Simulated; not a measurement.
**How far is this MgZnS from the hull?**

All numbers below come from DFT PBE, scalar-relativistic, plane waves, PAW. All cells share a 420 eV cutoff and Γ-centred k meshes spaced about 0.3 Å⁻¹ or finer (0.25 for metals, 2π included). No spin polarisation.

Energies over the elements count from the elements' standard structures at the same level, with no fitted energy shifts.

All energies are static (0 K, no zero-point motion). The reference form of S is held partly by dispersion forces, which this level lacks.

The competitors are the elements and 17 reference phases of this chemical system (from databases or known types, among them Mg15Zn, Mg2Zn, Mg2Zn11, Mg3Zn, Mg5Zn, MgS, MgS2, MgS3), relaxed at the same level; some compounds that the part of the Crystallography Open Database at hand lists (Mg21Zn25, Mg4Zn7) aren't among them, so the margin is a lower bound.

The candidate was reached from: a relaxed cell, shaken at random and relaxed again.

```cif
data_structure
_symmetry_space_group_name_H-M 'P-42_1m'
_symmetry_Int_Tables_number 113
_cell_length_a 5.1017
_cell_length_b 5.1017
_cell_length_c 8.2357
_cell_angle_alpha 90.000
_cell_angle_beta 90.000
_cell_angle_gamma 90.000
_cell_volume 214.36
loop_
_atom_site_label
_atom_site_type_symbol
_atom_site_symmetry_multiplicity
_atom_site_Wyckoff_symbol
_atom_site_fract_x
_atom_site_fract_y
_atom_site_fract_z
_atom_site_occupancy
Mg1 Mg 4 e 0.24912 0.74912 0.33550 1
Zn1 Zn 4 e 0.81596 0.68404 0.03272 1
S1 S 4 e 0.25102 0.24898 0.33965 1
```

Question: Into what would it decompose?

Answer: Its formation energy is -0.805 eV/atom. The lowest competing mixture at this composition is this:

```json
{"phase": "Zn", "space group": "-", "source": "element", "share of atoms": "0.3333", "ΔE_f (eV/atom)": "-0.0039"}
{"phase": "MgS", "space group": "Fm-3m (No. 225)", "source": "textbook type", "share of atoms": "0.6667", "ΔE_f (eV/atom)": "-1.444"}
```

The lowest database cell of Zn (-0.0039) lies slightly below the reference, hence the non-zero entry.

The mixture lies at -0.964 eV/atom, and the candidate lies at least 159 meV/atom above it. The candidate matches no cell in the subsets of the Crystallography Open Database and the Materials Project at hand. Phonons aren't part of this comparison.
